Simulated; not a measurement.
CoPS in space group P2_13 (No. 198; Co on 4a, P on 4a, S on 4a), the unnamed program at the r²SCAN level (PAW), all energies at zero smearing, with the estimated change up to a 700 eV cutoff added, with one set of potentials and settings (totals compare only within such a set). Cell of 12 atoms (4 Co, 4 P, 4 S): -27193.295 eV.

```csv
element,reference phase,E (eV/atom)
Co,"Fm-3m, 1 atoms in the cell, spin-polarised",-5131.5584
P,"Cmce, 4 atoms in the cell",-759.1646
S,"P2/c, 32 atoms in the cell",-905.8156
```

Formation energy per atom, worked out: (-27193.295 − 4×(-5131.5584) − 4×(-759.1646) − 4×(-905.8156))/12 = -0.595 eV/atom (-57 kJ per mol of atoms), at 0 K, without zero-point energy or fitted corrections.

The first step of the workflow began from a Materials Project structure, measured or hypothetical; the Crystallography Open Database copy checked does not list it. Whether it is the stable phase at ambient conditions was not checked. The r²SCAN relaxation kept the symmetry of its start; its stability against distortions is not shown here. No spin polarisation was allowed. The references are the lowest solids computed at this level, not always the standard phases.

Potentials: the later of the program's two PAW sets.
